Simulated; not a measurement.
# ZrSbPd: energy from the work of forces and stress

```
CELL_PARAMETERS angstrom
6.81400 0.00000 0.00000
0.00000 4.28900 0.00000
0.00000 0.00000 7.87000
ATOMIC_POSITIONS crystal
Zr 0.52010 0.25000 0.69830
Zr 0.97990 0.75000 0.19830
Zr 0.02010 0.25000 0.80170
Zr 0.47990 0.75000 0.30170
Sb 0.25840 0.25000 0.10900
Sb 0.24160 0.75000 0.60900
Sb 0.75840 0.25000 0.39100
Sb 0.74160 0.75000 0.89100
Pd 0.65490 0.25000 0.06800
Pd 0.84510 0.75000 0.56800
Pd 0.15490 0.25000 0.43200
Pd 0.34510 0.75000 0.93200
```

Computed with DFT PBEsol, scalar-relativistic, plane waves, PAW.

Cutoff 420 eV; k points 6×8×6 on the computed 12-atom cell (Γ-centred); Gaussian smearing, width 0.10 eV; no spin polarisation.

At the start the stress (GPa, compression positive, xx yy zz yz xz xy) is -0.46 0.83 0.76 0.00 0.00 0.00 and the forces (eV/Å) are Zr1 (0.04, 0.00, -0.10); Zr2 (-0.04, 0.00, -0.10); Zr3 (0.04, 0.00, 0.10); Zr4 (-0.04, 0.00, 0.10); Sb5 (0.10, 0.00, -0.02); Sb6 (-0.10, 0.00, -0.02); Sb7 (0.10, 0.00, 0.02); Sb8 (-0.10, 0.00, 0.02); Pd9 (0.07, 0.00, 0.05); Pd10 (-0.07, 0.00, 0.05); Pd11 (0.07, 0.00, -0.05); Pd12 (-0.07, 0.00, -0.05). Each variant moves atoms by u and then strains the cell by ε, so an atom ends at (r + u)(1 + ε); shears are tensor components, each standing twice in ε. The starting volume is 230.00 Å³.

Variant 1: strain (xx yy zz yz xz xy, %) -1.15 0.27 0.44 0.00 0.00 0.00, moves (Å) Zr1 (0.043, 0.000, -0.085); Zr2 (-0.043, 0.000, -0.085); Zr3 (0.043, 0.000, 0.085); Zr4 (-0.043, 0.000, 0.085); Sb5 (0.142, 0.000, 0.004); Sb6 (-0.142, 0.000, 0.004); Sb7 (0.142, 0.000, -0.004); Sb8 (-0.142, 0.000, -0.004); Pd9 (-0.004, 0.000, -0.023); Pd10 (0.004, 0.000, -0.023); Pd11 (-0.004, 0.000, 0.023); Pd12 (0.004, 0.000, 0.023). There the stress is 5.37 0.49 0.64 0.00 0.00 0.00 GPa and the forces (eV/Å) are Zr1 (-0.56, 0.00, -0.01); Zr2 (0.56, 0.00, -0.01); Zr3 (-0.56, 0.00, 0.01); Zr4 (0.56, 0.00, 0.01); Sb5 (-1.39, 0.00, 0.64); Sb6 (1.39, 0.00, 0.64); Sb7 (-1.39, 0.00, -0.64); Sb8 (1.39, 0.00, -0.64); Pd9 (0.93, 0.00, 0.47); Pd10 (-0.93, 0.00, 0.47); Pd11 (0.93, 0.00, -0.47); Pd12 (-0.93, 0.00, -0.47).

Variant 2: strain (xx yy zz yz xz xy, %) 5.43 -1.44 9.70 0.00 0.00 0.00, moves (Å) Zr1 (-0.106, 0.000, 0.184); Zr2 (-0.112, 0.000, 0.068); Zr3 (-0.106, 0.000, -0.184); Zr4 (-0.112, 0.000, -0.068); Sb5 (-0.089, 0.000, -0.374); Sb6 (-0.031, 0.000, -0.250); Sb7 (-0.089, 0.000, 0.374); Sb8 (-0.031, 0.000, 0.250); Pd9 (0.031, 0.000, -0.025); Pd10 (0.308, 0.000, 0.065); Pd11 (0.031, 0.000, 0.025); Pd12 (0.308, 0.000, -0.065). There the stress is -7.71 -1.66 -12.22 0.00 0.00 0.00 GPa and the forces (eV/Å) are Zr1 (-0.01, 0.00, -0.48); Zr2 (0.31, 0.00, 0.33); Zr3 (-0.01, 0.00, 0.48); Zr4 (0.31, 0.00, -0.33); Sb5 (-0.26, 0.00, 1.40); Sb6 (1.96, 0.00, 1.64); Sb7 (-0.26, 0.00, -1.40); Sb8 (1.96, 0.00, -1.64); Pd9 (-0.62, 0.00, 1.44); Pd10 (-1.38, 0.00, 0.38); Pd11 (-0.62, 0.00, -1.44); Pd12 (-1.38, 0.00, -0.38).

Variant 3: strain (xx yy zz yz xz xy, %) -7.57 2.54 -5.36 0.00 0.00 0.00, moves (Å) Zr1 (0.027, 0.000, -0.007); Zr2 (-0.027, 0.000, -0.007); Zr3 (0.027, 0.000, 0.007); Zr4 (-0.027, 0.000, 0.007); Sb5 (-0.029, 0.000, -0.034); Sb6 (0.029, 0.000, -0.034); Sb7 (-0.029, 0.000, 0.034); Sb8 (0.029, 0.000, 0.034); Pd9 (-0.090, 0.000, -0.004); Pd10 (0.090, 0.000, -0.004); Pd11 (-0.090, 0.000, 0.004); Pd12 (0.090, 0.000, 0.004). There the stress is 29.97 10.42 27.22 0.00 0.00 0.00 GPa and the forces (eV/Å) are Zr1 (-0.70, 0.00, 0.76); Zr2 (0.70, 0.00, 0.76); Zr3 (-0.70, 0.00, -0.76); Zr4 (0.70, 0.00, -0.76); Sb5 (-0.82, 0.00, 0.58); Sb6 (0.82, 0.00, 0.58); Sb7 (-0.82, 0.00, -0.58); Sb8 (0.82, 0.00, -0.58); Pd9 (1.63, 0.00, -0.38); Pd10 (-1.63, 0.00, -0.38); Pd11 (1.63, 0.00, 0.38); Pd12 (-1.63, 0.00, 0.38).

Task: Estimate each change of free energy from forces and stresses by the trapezoid rule along the path (r + tu)(1 + tε), t from 0 to 1, and compare with the computed change.

Result: The derivative of the energy along the path is −F·u(1 + tε) for the atoms and −V σ(1 + tε)⁻¹ : ε for the cell, with F, σ and V taken at t (σ positive in compression; 1 eV/Å³ = 160.2 GPa). Averaging t = 0 and t = 1 gives, in meV per atom:
```
variant work on atoms work on cell sum computed
      1           34.6           2.8   37.4      34.9
      2          141.0          96.9  238.0     299.7
      3           26.6         199.6  226.2     196.7
```

The rule is exact for a quadratic energy surface and overshoots a term ct³ by c/2, so the difference between the last two columns measures the net anharmonic part along the path (terms of opposite sign can cancel, and the finite basis adds a little): 7 to 21 % here. The largest difference belongs to a path far outside the harmonic range.

Run times: 4 timed runs behind this (PBEsol single point; inputs of 12 atoms) needed 90 s to 4.8 min of wall time each, on 2 threads (processor not recorded). Launch command: `dft run input.yaml --threads 2 --pin off --max-ram 2662MiB --backend cpu --events-out ev --progress --plain --runs-dir out`. The program was a development build.
